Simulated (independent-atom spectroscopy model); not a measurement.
## Simulated characterisation of La₂O₃

Density 6.51 g/cm³ (nominal value); formula mass 326 g/mol; mass fractions La 85.3 %, O 14.7 %.

**Microprobe k-ratios.** k-ratios are calculated against notional pure-element standards by Monte Carlo with 8000 tracks; absorption is included, secondary fluorescence is not, and H to Be give no line. Absorption of lines under 1 keV comes from tables that are poor there, so their k-ratios are uncertain by tens of per cent; lines near an edge of the matrix are ill-defined too.

Beam 10 keV at normal incidence, take-off angle 40°.

| line | mass share (%) | k-ratio | k / mass fraction | escaping fraction | mean depth (nm) |
| --- | --- | --- | --- | --- | --- |
| La Lα | 85.3 | 0.774 | 0.91 | 0.97 | 99 |
| O Kα | 14.7 | 0.146 | 0.99 | 0.57 | 150 |

**Microprobe k-ratios.** Simulated microprobe data: single-scattering Monte Carlo (8000 tracks, Dirac elastic cross sections, Joy-Luo stopping), k-ratios against notional pure-element standards, absorption on the way out, no fluorescence or Coster-Kronig feeding. H to Be give no line. Absorption of lines under 1 keV comes from tables that are poor there, so their k-ratios are uncertain by tens of per cent; lines near an edge of the matrix are ill-defined too.

Beam 20 keV at normal incidence, take-off angle 52.5°.

```
 line  mass share (%)  k-ratio  k / mass fraction  escaping fraction  mean depth (nm)
La Lα            85.3    0.799               0.94               0.92              390
 O Kα            14.7    0.102               0.69               0.31              470
```

**Microprobe k-ratios.** k-ratios are calculated against notional pure-element standards by Monte Carlo with 8000 tracks; absorption is included, secondary fluorescence is not, and H to Be give no line. Absorption of lines under 1 keV comes from tables that are poor there, so their k-ratios are uncertain by tens of per cent; lines near an edge of the matrix are ill-defined too.

Beam 20 keV at normal incidence, take-off angle 40°.

```
 line  mass share (%)  k-ratio  k / mass fraction  escaping fraction  mean depth (nm)
La Lα            85.3    0.807               0.95               0.90              390
 O Kα            14.7   0.0947               0.64               0.26              480
```

Timing: 3 timed runs behind this took 0.51 to 1.4 s of wall time each, on one thread of Intel Xeon at 2.6 GHz (Ice Lake). The hosts were shared with other jobs, which can slow a run.
